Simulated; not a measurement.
The relaxed structure here is a generated cell of ZnAu: the first start was made by placing the elements on the sites of a structure type, and the end was not matched to a known phase here, so it may be hypothetical. Known forms of ZnAu include space group No. 221.

A relaxed structure of ZnAu. Space group Fm-3m (No. 225), rock salt type. Method: PBE (plane waves to 420 eV, PAW, scalar-relativistic).

```cif
data_AuZn
_chemical_formula_sum 'Au1 Zn1'
_space_group_name_H-M_alt 'P 1'
_space_group_IT_number 1
_cell_length_a 3.74333
_cell_length_b 3.74333
_cell_length_c 3.74333
_cell_angle_alpha 60.000
_cell_angle_beta 60.000
_cell_angle_gamma 60.000
loop_
_space_group_symop_operation_xyz
  'x, y, z'
loop_
_atom_site_label
_atom_site_type_symbol
_atom_site_fract_x
_atom_site_fract_y
_atom_site_fract_z
_atom_site_occupancy
Au1 Au 0.00000 0.00000 0.00000 1
Zn1 Zn 0.50000 0.50000 0.50000 1
```

Volume per atom: 18.55 Å³
Band gap: no gap (metallic)
Shortest distances: Au–Zn 2.65 Å
k-mesh: 15×15×15

No spin polarisation in the result.

The run could not lose the symmetry of its start: the end is stationary, and may be a saddle point rather than a minimum.

All atoms sit on sites fixed by symmetry, so only the cell could relax.
